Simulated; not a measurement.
## PtS₂ and its competing phases

These are results of an electronic-structure code, DFT PBE+D3(BJ), scalar-relativistic, plane waves, PAW, not measurements. Settings: cutoff 420 eV, Γ-centred meshes spaced at most about 0.3 Å⁻¹ (2π included), Gaussian smearing. No spin polarisation.

Energies over the elements count from the elements' standard structures at the same level, with no fitted energy shifts.

These are static total energies at zero pressure. These runs have no spin–orbit coupling, which can matter for Pt.

The competitors are the elements and 2 reference phases of this chemical system (from databases or known types: PtS, PtS2), relaxed at the same level; other known phases may be missing.

The candidate was reached from: close-packed anion layers stacked AB, repeated with a shift to C.

```xyz
3
Lattice="1.7718 1.0229 5.3362 -1.7718 1.0229 5.3362 0.0000 -2.0459 5.3362" Properties=species:S:1:pos:R:3 pbc="T T T"
Pt    0.0000    0.0000    0.0000
S     0.0000    0.0000   11.9080
S     0.0000    0.0000    4.1006
```

Q: Is it stable, and against what?

A: Not the lowest form: another structure of the same formula lies lower. Its formation energy is -0.362 eV/atom. The lowest competing phase at this composition is this:

```
phase      space group             source  share of atoms  ΔE_f (eV/atom)
 PtS2  P-3m1 (No. 164)  Materials Project          1.0000          -0.394
```

The candidate lies 32 meV/atom above this phase. The candidate matches no cell in the subsets of the Crystallography Open Database and the Materials Project at hand. Such a margin is small enough for a metastable phase. Checks: no imaginary mode on a 2×2×2 q mesh. It has the cadmium chloride type.
